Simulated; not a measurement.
Unnamed-code input:

Unnamed-code input:
```yaml
crystal:
  lattice:
    - [4.2072494207, 0.0, 0.0]
    - [-2.1036247104, 3.6435848784, 0.0]
    - [0.0, 0.0, 5.177746688]
  atoms:
    - { symbol: Al, position: [0.0, 0.0, 0.0] }
    - { symbol: Al, position: [0.3333333333, 0.6666666667, 0.6465059544] }
    - { symbol: Al, position: [0.6666666667, 0.3333333333, 0.3534940456] }
    - { symbol: Pt, position: [0.3333333333, 0.6666666667, 0.1642534338] }
    - { symbol: Pt, position: [0.6666666667, 0.3333333333, 0.8357465662] }
kpoints:
  mp_grid: { grid: [11, 11, 8] }
  band_path:
    path:
      - [[0.0, 0.0, 0.0], [0.5, 0.0, 0.0], [0.3333333333, 0.3333333333, 0.0], [0.0, 0.0, 0.0], [0.0, 0.0, 0.5], [0.5, 0.0, 0.5], [0.3333333333, 0.3333333333, 0.5], [0.0, 0.0, 0.5]]  # Γ-M-K-Γ-A-L-H-A
      - [[0.5, 0.0, 0.5], [0.5, 0.0, 0.0]]  # L-M
      - [[0.3333333333, 0.3333333333, 0.5], [0.3333333333, 0.3333333333, 0.0]]  # H-K
    npoints: 12
basis: { xc_grid: 2 }
hamiltonian:
  xc: pbesol
  pseudopotentials: { kind: paw }
scf:
  n_extra_bands: 10
  convergence: { dr2_threshold: 0.0000000001 }
  occupations: { method: gaussian, width: 0.1 }
checkpoint: { write: metal.run }
output:
  forces: true
  stress: true
  eigenvalues: true
  cutoff_correction: 700 eV
  dos:
    e_range: [-15.0, 12.0]
    de: 0.05
    nscf_kmesh: { grid: [17, 17, 12] }
    projected: { site_lists: { cell: [Al, Pt] } }
```

Output (shortened):

```
Pseudopotentials: kind: paw
Pseudopotential: Al, paw, valence charge 3
Pseudopotential: Pt, paw, valence charge 18
Functional definition: PBEsol
Crystal: 5 atoms, lattice volume = 79.372 Å³
Basis set: ecut = 420 eV, 1535 PW (Γ), exchange–correlation on 60×60×72 points (8 copies of the dense FFT grid, shifted against one another)
Bands: 33, of which v1, the nominal top of the filled ones, is band 23 counted from 1 (22 counted from 0)
Symmetry: 12 space group operations
Space group: P-3m1 (ITA 164), of the structure as read, at distance tolerance 4.3e-5 Å
k-points: 110 of 968
PAW frozen core: Al, regenerated for the run's functional, and the local potential with it
PAW frozen core: Pt, regenerated for the run's functional, and the local potential with it
Initial wavefunctions: pseudopotential atomic-orbital guess
Eigensolver: davidson
Functional: x = pbesol(κ = 0.804, μ = 0.12345679012345678), c = pbesol(β = 0.046)
SCF iter   1: F=—  HF=-26346.227431 eV  |F-HF|=—  |Δ(HF+E_count)|=         —  Δρ=3.85e-3  dr2=1.43e-2  ethr=1.77e-3  ⟨swp⟩=6.7  Hψ=17008  notcnv=0  defer=75
all-band conjugate gradients solve this SCF's bands
preconditioner: auto → Kerker (q_TF=auto, 2.482 Å⁻¹)
SCF iter   2: F=—  HF=-26346.225721 eV  |F-HF|=—  |Δ(HF+E_count)|=   1.71e-3  Δρ=1.98e-3  dr2=3.18e-3  ethr=3.19e-5  ⟨swp⟩=1.5  Hψ=4649  notcnv=0  defer=95
SCF iter   3: F=—  HF=-26346.225285 eV  |F-HF|=—  |Δ(HF+E_count)|=   4.36e-4  Δρ=6.29e-4  dr2=5.65e-4  ethr=7.07e-6  ⟨swp⟩=1.7  Hψ=4002  notcnv=0  defer=95
SCF iter   4: F=—  HF=-26346.225195 eV  |F-HF|=—  |Δ(HF+E_count)|=   9.02e-5  Δρ=1.54e-4  dr2=1.61e-5  ethr=1.26e-6  ⟨swp⟩=2.1  Hψ=4363  notcnv=0  defer=95
SCF iter   5: F=—  HF=-26346.225185 eV  |F-HF|=—  |Δ(HF+E_count)|=   9.52e-6  Δρ=3.37e-5  dr2=1.70e-6  ethr=3.57e-8  ⟨swp⟩=2.0  Hψ=4623  notcnv=0  defer=95
SCF iter   6: F=—  HF=-26346.225185 eV  |F-HF|=—  |Δ(HF+E_count)|=   7.04e-7  Δρ=9.69e-6  dr2=1.90e-7  ethr=3.79e-9  ⟨swp⟩=2.0  Hψ=4479  notcnv=0  defer=95
SCF iter   7: F=—  HF=-26346.225185 eV  |F-HF|=—  |Δ(HF+E_count)|=   1.24e-8  Δρ=3.18e-6  dr2=2.02e-8  ethr=4.23e-10  ⟨swp⟩=2.2  Hψ=4398  notcnv=0  defer=95
SCF iter   8: F=—  HF=-26346.225185 eV  |F-HF|=—  |Δ(HF+E_count)|=   3.98e-9  Δρ=6.71e-7  dr2=4.31e-10  ethr=4.48e-11  ⟨swp⟩=2.1  Hψ=4528  notcnv=0  defer=95
SCF iter   9: F=-26346.225185 eV  HF=-26346.225185 eV  |F-HF|=0.00e0  |Δ(HF+E_count)|=  1.46e-11  Δρ=1.53e-7  dr2=1.87e-11  ethr=1.00e-12  ⟨swp⟩=9.0  Hψ=15810  notcnv=0
SCF 1 converged in 9 iterations: F = -26346.225185 eV  dr2 = 1.87e-11
NSCF: frozen V_eff on 111 k-points
NSCF: frozen V_eff on 351 k-points
SCF converged after 9 iterations
Free energy (F): -26346.225185 eV
Harris-Foulkes:  -26346.225185 eV  (|F-HF|=0.00e0)
Internal energy: -26346.220150 eV  (E = F + TS)
E sigma→0 (E₀):  -26346.222668 eV
Entropy (-TS):   -0.005034 eV (-1.007 meV/atom)
Estimated correction to a cutoff of 700 eV: -0.005214 eV
Fermi energy:    13.673267 eV
--- Per-component energies (eV) ---
  E_band       = -551.237161
  E_kinetic    = 1353.519804
  E_local      = -5259.969751  (includes V_loc(G=0)·N_el)
  E_nonlocal   = 431.642907
  E_hartree    = 2108.435343
  E_xc         = -643.974775
  E_vxc        = -699.083828  (∫ρ·V_xc dr)
  E_paw        = -19996.917846  (= ΣΔE_a)
  E_vpaw       = -594.217333  (= ΣTr[D̂ρ^β])
  E_aug_tail   = 0.000365  (compensation charges beyond the density's cutoff)
  E_ewald      = -4339.587577
  E_core_change = 0.631379  (= ΣΔE_core)
  E_smearing   = -0.005034  (= −TS)
  E_closure    = 0.000000  (closes the sum)
  Σ components = -26346.225185   (vs F -26346.225185, Δ=0.00e0)
  [band-id]    e_kinetic+e_local+e_nonlocal+2·e_hartree+e_vxc+e_vpaw+e_augmentation_tail = -551.237150   (vs E_band -551.237161, Δ=1.09e-5)
--- Forces (eV/Å), atoms counted from 1 ---
  atom   1  Al     0.00000000     0.00000000     0.00000000
  atom   2  Al     0.00000000     0.00000000    -0.00013057
  atom   3  Al     0.00000000     0.00000000     0.00013057
  atom   4  Pt     0.00000000     0.00000000     0.00130005
  atom   5  Pt     0.00000000     0.00000000    -0.00130005
  max |Σ_I F_I| component: 3.70e-17 eV/Å
--- Stress (GPa, compression-positive) ---
        0.000747       0.000000       0.000000
        0.000000       0.000747       0.000000
        0.000000       0.000000       0.000153
  P = ⅓ Tr σ = 0.0005 GPa (0.005 kbar)
  The stress holds the Pulay correction. Without it, at fixed plane waves, as pw.x and ABINIT print it: P = -0.0549 GPa
  The stress includes an estimate of the error left by incomplete SCF convergence (largest component  0.0000 GPa; it does not cover the PAW one-centre terms).
--- Band table (eV; the first three rows and the last of 110) ---
  k-point 0: bands = ["-85.3914", "-85.3852", "-39.6334", "-39.6066", "-39.6066", "-39.5831", "-39.5556", "-39.5556", "2.6704", "6.6313", "7.8766", "7.8766", "7.8996", "8.5172", "8.5172", "9.7428", "9.7428", "10.9332", "10.9332", "11.0162", "11.6165", "15.1893", "15.1893", "16.8083", "17.7802", "17.7802", "17.9025", "19.2643", "19.2643", "19.3597", "20.7818", "20.8627", "20.8627"]
  k-point 1: bands = ["-85.3914", "-85.3852", "-39.6333", "-39.6065", "-39.6065", "-39.5833", "-39.5557", "-39.5557", "2.7581", "6.4665", "7.8155", "7.8475", "7.8475", "8.5032", "8.5032", "9.8044", "9.8044", "10.5679", "10.9380", "10.9380", "12.4973", "15.2639", "15.2639", "16.6916", "17.7154", "17.7154", "17.8039", "19.1449", "19.1449", "19.2184", "20.5770", "20.5770", "20.5794"]
  k-point 2: bands = ["-85.3914", "-85.3852", "-39.6330", "-39.6065", "-39.6065", "-39.5837", "-39.5557", "-39.5557", "3.0088", "5.9690", "7.7351", "7.7851", "7.7851", "8.4623", "8.4623", "9.9736", "9.9736", "10.2554", "10.9233", "10.9233", "13.9099", "15.4958", "15.4958", "16.3962", "17.4951", "17.4951", "17.6115", "18.8980", "18.8980", "18.9625", "20.0464", "20.0464", "20.3113"]
  k-point 109: bands = ["-85.3886", "-85.3879", "-39.6319", "-39.6309", "-39.6159", "-39.5610", "-39.5577", "-39.5487", "6.5430", "6.7078", "7.1800", "7.3255", "7.4918", "8.4360", "8.9760", "9.1060", "9.2283", "10.0119", "10.5374", "10.8950", "11.1189", "11.5110", "11.6010", "14.1144", "18.6779", "19.5311", "19.9329", "20.9209", "21.0420", "21.1700", "21.2401", "21.9615", "22.2517"]
  band table: 33 of 33 bands, residual norms ≤ 1.0e-3 eV
```

Cost: about 60 core-seconds (a rough figure) on shared cores.

The workflow started from a Materials Project entry (that database holds measured and hypothetical structures alike); the Crystallography Open Database copy checked does not list it. Its standing as an ambient phase is unchecked. Symmetry was held in the PBEsol relaxation; of distortions, only those at the zone centre were tested. No spin polarisation was allowed. Axis ratios of metals converge slowly with the k-mesh, so a and c are less sure than the volume. Spin–orbit coupling is left out wherever it is not named.

Potentials: the later of the program's two PAW sets.

The unnamed code is a plane-wave DFT program.
